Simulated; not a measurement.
AlRu (CsCl type, Pm-3m) is relaxed with LDA (plane waves, PAW). What lattice parameters of the conventional cell result?

a = 2.954 Å.

The cell was relaxed with LDA under the symmetry of its start; of distortions, only those at the zone centre were tested. The run is not spin-polarised.

Potentials: the later of the program's two PAW sets.
